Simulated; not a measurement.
The relaxed structure here is a generated cell of Hf: the first start was made by a random draw of sites in a space group, and the end was not matched to a known phase here, so it may be hypothetical. Known forms of Hf include space group No. 194.

The end point of a relaxation of Hf. Calculation: PBE (plane waves to 420 eV, PAW, scalar-relativistic).

```cif
data_Hf
_chemical_formula_sum 'Hf1'
_space_group_name_H-M_alt 'P 1'
_space_group_IT_number 1
_cell_length_a 3.09055
_cell_length_b 3.09055
_cell_length_c 3.09055
_cell_angle_alpha 105.422
_cell_angle_beta 105.422
_cell_angle_gamma 117.915
loop_
_space_group_symop_operation_xyz
  'x, y, z'
loop_
_atom_site_label
_atom_site_type_symbol
_atom_site_fract_x
_atom_site_fract_y
_atom_site_fract_z
_atom_site_occupancy
Hf1 Hf 0.00000 0.00000 0.00000 1
```

Find the space group and the Wyckoff positions (tolerance 0.01 Å).

Space group I4/mmm (No. 139); a = 3.7448 Å, b = 3.7448 Å, c = 3.1874 Å, α = 90.00°, β = 90.00°, γ = 90.00°

| atom | site | symmetry | x | y | z |
|---|---|---|---|---|---|
| Hf | 2a | 4/mmm | 0.0000 | 0.0000 | 0.0000 |

This is the AFLOW prototype A_tI2_139_a (A_a).

Give the shortest distances between elements (the closest pairs, up to four, under 3.6 Å).

Hf–Hf 3.09 Å.

| Quantity | Result |
|---|---|
| Volume per atom | 22.35 Å³ |
| Band gap | zero (metallic) |
| Density of states at the Fermi level | about 1.6 states/eV/atom (0.05 eV Fermi–Dirac broadening, 19×19×19 k-mesh) |

No spin polarisation in the result.

The run could not lower the symmetry of its start; a shaken copy of this end point relaxes with PBE to P6₃/mmc (No. 194), 0.15 eV/atom lower.
